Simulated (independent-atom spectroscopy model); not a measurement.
Calculated: angle-resolved photoelectron peak ratio of a uniform film on a substrate, with effective attenuation lengths from TPP-2M inelastic mean free paths (nominal band gaps) corrected for elastic scattering by the single-scattering albedo, Dirac-Hartree-Slater cross sections, magic-angle geometry in the dipole approximation. Angles are from the surface normal. Film La₂O₃ (6.44 g/cm³) on GaN (6.15 g/cm³), photon energy 9251.7 eV, peaks La 2p3/2 (film) and Ga 2s (substrate).

Attenuation lengths: 4.82 nm for the film peak in the film, 9.33 nm for the substrate peak in the film and 9.61 nm in the substrate.

Task: The model is R = R∞·[1 − exp(−d/(L_f cos θ))]/exp(−d/(L_s cos θ)), with L_f and L_s the lengths of the film and substrate peaks in the film, and R∞ = 2.580 the ratio of the two bulk signals. How thick is the film?

```tsv
emission angle (°)	film/substrate ratio
0	2.29
10	2.33
20	2.45
30	2.68
40	3.07
45	3.36
50	3.75
55	4.29
```

Result: d = 4.1 nm. At normal emission 1 − exp(−d/L_f) = 0.573 and exp(−d/L_s) = 0.644, which gives R ≈ 2.29.
